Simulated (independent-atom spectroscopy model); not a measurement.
Simulated: angle-resolved photoelectron peak ratio of a uniform film on a substrate, with effective attenuation lengths from TPP-2M inelastic mean free paths (nominal band gaps) corrected for elastic scattering by the single-scattering albedo, Dirac-Hartree-Slater cross sections, magic-angle geometry in the dipole approximation. Angles are from the surface normal. Film Pd (11.29 g/cm³) on Si (2.33 g/cm³), photon energy 1486.7 eV, peaks Pd 3d5/2 (film) and Si 2s (substrate).

Attenuation lengths: 1.24 nm for the film peak in the film, 1.40 nm for the substrate peak in the film and 2.75 nm in the substrate.

Problem. The model is R = R∞·[1 − exp(−d/(L_f cos θ))]/exp(−d/(L_s cos θ)), with L_f and L_s the lengths of the film and substrate peaks in the film, and R∞ = 5.641 the ratio of the two bulk signals. How thick is the film?

```csv
emission angle (°),film/substrate ratio
0,14.2
10,14.5
20,15.7
30,18.2
40,22.9
45,26.8
50,32.8
55,42.4
```

Solution. d = 1.7 nm. At normal emission 1 − exp(−d/L_f) = 0.747 and exp(−d/L_s) = 0.298, which gives R ≈ 14.2.
